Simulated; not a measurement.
hypothetical Al2O3 (space group Amm2)

```xyz
5
Lattice="2.8227 0.0000 0.0000 0.0000 2.6630 4.1524 0.0000 -2.6630 4.1524" Properties=species:S:1:pos:R:3 pbc="T T T"
Al     0.0000     0.0000     0.7330
Al     1.4113     0.0000     6.1719
O      1.4113    -1.4711     5.2238
O      1.4113     1.4711     5.2238
O      0.0000     0.0000     7.2170
```

The slice is a (0 -1 1) plane (indices of the conventional cell) through the point (0.000, 0.869, 0.869) (fractional), spanned by u = [100] and v = [010] in vectors of this cell: u (2.82 Å) and v (4.93 Å, at 90° to u). It covers one period; positions are fractions (u, v).

All values below come from PBEsol (plane waves to 420 eV, PAW, scalar-relativistic). k mesh 12×8×8. Inside the PAW spheres the values are not all-electron values, and peaks at nuclei hang on which shells count as valence. Al2O3 was placed on the given prototype; in this space group it isn't among the measured cells at hand, so it is a hypothetical phase, unless it forms under other conditions; the measured ambient cells at hand have space group No. 167. Al2O3 was relaxed with its symmetry unable to fall. The relaxation of Al2O3 began in Cc and ended in this group.

Question: Sketch the electrostatic potential energy of an electron, from the cell's mean on this plane as a map.

Answer: 
```
|xxxxx000000000xxxx|
|xxxxx000000000xxxx|
|xxxx00000000000xxx|
|xxx0000xxxxx0000xx|
|1231000xxxxx000132|
|6541000xxxxx000145|
|6652000xxxxx000256|
|77530000xxx0000357|
|776410000000001467|
|887641000000014678|
|888753100000135788|
|99886520xxx0256889|
|999874xxxxxxx47899|
|999870xxxxxxx07899|
|88886xxxxxxxxx6888|
|87875xxxxxxxxx5787|
|66665xxxxxxxxx5666|
|445560xxxxxxx06554|
|223454xxxxxxx45432|
|00135640xxx0465310|
|000246776567764200|
|000246788988764200|
|000246899999864200|
|001356899999865310|
|123467899999876432|
|334567899999876543|
|024578899999887542|
|xxx3678999998763xx|
|xxxx37888888873xxx|
|xxxxx667666766xxxx|
|xxxxx355444553xxxx|
|xxxxx021000120xxxx|
```
Scale: ten equal steps from -3.00 (start of '0') to 5.34 (end of '9'), in the order '0123456789'. Values: electrostatic potential energy of an electron, from the cell's mean, in eV. The map has 18 points along u (one character each, u = 0 at the left) and 32 along v (v = 0 in the bottom row). Points within 0.7 Å of a nucleus are blanked (x), as the pseudised field means little there. Values under -3 eV are set to -3. The zero, the cell's mean, hangs on the PAW cores.
